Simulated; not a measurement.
Monolayer Y₂F₂N (M2XT2 MXene (hcp sites)-type, P-3m1 in the vacuum cell, 5 atoms) under equal strain ε along x and y, atoms relaxed, PBE (plane waves, PAW). Strained cells keep size and symmetry, so buckling is not allowed; words on stability below refer to the unstrained layer.

```tsv
ε (%)	tension xx (N/m)
-4	?
-2	-4.40
0	0.00
2	3.84
4	7.18
```

Q: Fit the shown tensions and predict the withheld one.

A: A parabola gives σ = -0.01 + 206.2ε + (-663)ε² N/m, whose slope estimates C11 + C12. At ε = -0.04 that is -9.32 N/m. The run itself gave -9.39 N/m.

The layer was typed in or built on a layer type; whether it exists free-standing was not checked. Symmetry was held in the PBE relaxation; whether a distortion lowers the energy is not shown. Magnetic state: ferromagnetic, the only order run, not a proven ground state. No Hubbard U is applied.

Potentials: the later of the program's two PAW sets.
